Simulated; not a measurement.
A: MoP (WC type, space group P-6m2), a = 3.241 Å, b = 3.241 Å, c = 3.195 Å, α = 90.00°, β = 90.00°, γ = 120.00°
B: NbP (NbAs type, space group I4_1md), a = b = 3.347 Å, c = 11.427 Å, α = β = γ = 90.00°
C: Sn (beta-Sn type, space group I4_1/amd), a = b = 5.947 Å, c = 3.212 Å, α = β = γ = 90.00°

Scan: energy against volume (even scaling of the relaxed cell, symmetry kept). One method and one kind of scan serve all of them; meshes and ranges differ. All were relaxed with their symmetry unable to fall. At this level the bands of NbP touch or barely overlap. MoP is run without spin polarisation. NbP is run without spin polarisation. NbP was placed on the NbAs prototype, the structure in which it is known to crystallise.

**Question.** Rank these by bulk modulus at fixed cell shape (fitted) (highest first), as PBE (plane waves to 420 eV, PAW, scalar-relativistic) gives it.

**Answer.** A (223 GPa), B (190 GPa), C (47.5 GPa)

(A scan under strain: stresses follow from slopes of the energy per volume, elastic moduli from its curvatures.)
